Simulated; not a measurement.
# Data sheet: CdTe (DFT)

CdTe:
```xyz
4
Lattice="4.5835 0.0000 0.0000 -2.2917 3.9694 0.0000 0.0000 0.0000 7.5153" Properties=species:S:1:pos:R:3 pbc="T T T"
Cd     0.0000     2.6463     0.0021
Cd     2.2917     1.3231     3.7597
Te     0.0000     2.6463     2.8162
Te     2.2917     1.3231     6.5738
```

Space group P6_3mc (No. 186), wurtzite; conventional cell a = b = 4.5835 Å, c = 7.5153 Å, α = β = 90.00°, γ = 120.00°.

Method: PBEsol (plane waves, PAW). Structure relaxed to zero pressure with the same functional. Other levels are named where they apply.

### Cell and energy

Volume per atom: 34.18 Å³
Density: 5.83 g/cm³
Formation energy from the elements (no fitted shifts): -0.38 eV/atom

### Electronic structure

- Band gap: 0.69 eV (direct)
- Valence-band maximum: at Γ
- Conduction-band minimum: at Γ
- Electron effective mass: 0.056, 0.060, 0.060 mₑ (principal values)
- Hole effective mass, band 1 of 2 at the edge: 1.2 along x, 1.2 along z (mₑ)
- Hole effective mass, band 2 of 2 at the edge: 0.061 along x, 1.2 along z (mₑ)
- Hole effective mass with spin–orbit coupling: 0.071, 0.071, 1.1 mₑ (principal values)
- HSE06 gap on the PBEsol cell: 1.66 eV
- Gap with spin–orbit coupling: 0.41 eV

### Mechanics

- Bulk modulus (Birch–Murnaghan fit): 41.1 GPa
- Pressure derivative B′: 4.8
- Elastic constants (relaxed ions, GPa): C11 = 60.4, C12 = 34.1, C13 = 27.7, C33 = 70.3, C44 = 11.5
- Mechanical stability: stable (all eigenvalues of C positive)
- Hill bulk and shear moduli: 41.1 and 13.7 GPa
- Young's modulus: 37.0 GPa
- Poisson's ratio: 0.35
- Debye temperature from the elastic constants: 158 K
- Piezoelectric stress constants (proper, relaxed ions, C/m²): e15 = e24 = -0.03, e31 = e32 = -0.07, e33 = 0.05

### Phonons

- Highest zone-centre frequency (without LO–TO term): 144 cm^-1
- Zone-centre stability: no imaginary mode at Γ

The workflow started from a Materials Project entry (that database holds measured and hypothetical structures alike); the Crystallography Open Database copy checked does not list it. It is not the phase usual at ambient conditions (space group No. 216). Symmetry was held in the PBEsol relaxation. Signs of piezoelectric constants follow the polarity of the cell as given. The references are the lowest solids computed at this level, not always the standard phases. Scalar-relativistic: spin–orbit coupling is off unless named, which matters more the heavier the elements.

Potentials: the earlier of the program's two PAW sets. The files were generated under PBE; for other functionals the program regenerates the frozen cores, and for LDA and PBEsol the local potential too.
